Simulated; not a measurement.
**Is this Fe₂Pt₃ stable against decomposition?**

Level of theory: DFT PBE, scalar-relativistic, plane waves, PAW. Settings: cutoff 420 eV, Γ-centred meshes spaced at most about 0.3 Å⁻¹, and about 0.25 Å⁻¹ or finer for metals (2π included), Gaussian smearing. Spin is collinear.

The zero of energy is the elements' standard structures at the same level; no fitted shifts are applied.

All energies are static (0 K, no zero-point motion). These runs have no spin–orbit coupling, which can matter for Pt. Another magnetic order may lie lower.

The competitors are the elements and 4 reference phases of this chemical system (from databases or known types: Fe2Pt, Fe3Pt, FePt, FePt3), relaxed at the same level; other known phases may be missing.

The candidate was reached from: Fe and Pt ordered on hcp sites.

```
Fe Pt
1.0
     2.72963    0.00000    0.00000
    -1.36482    2.36393    0.00000
     0.00000    0.00000   22.49282
Fe Pt
4 6
Direct
  0.33333 0.66667 0.50000
  0.66667 0.33333 0.00000
  0.66667 0.33333 0.40869
  0.66667 0.33333 0.59130
  0.66667 0.33333 0.79549
  0.66667 0.33333 0.20451
  0.33333 0.66667 0.68544
  0.33333 0.66667 0.90567
  0.33333 0.66667 0.09433
  0.33333 0.66667 0.31456
```

Q: Where does it stand against these competitors?

A: Not stable. Its formation energy is -0.025 eV/atom. The lowest competing mixture at this composition is this:

| phase | space group | source | share of atoms | ΔE_f (eV/atom) |
| --- | --- | --- | --- | --- |
| FePt | P4/mmm (No. 123) | COD | 0.6000 | -0.229 |
| FePt3 | Pm-3m (No. 221) | COD | 0.4000 | -0.194 |

The mixture lies at -0.215 eV/atom, and the candidate lies 190 meV/atom above it. The candidate matches no cell in the subsets of the Crystallography Open Database and the Materials Project at hand. It is metastable at best. Whether it is a true minimum wasn't tested by phonons. It carries parallel moments up to 2.9 μB.
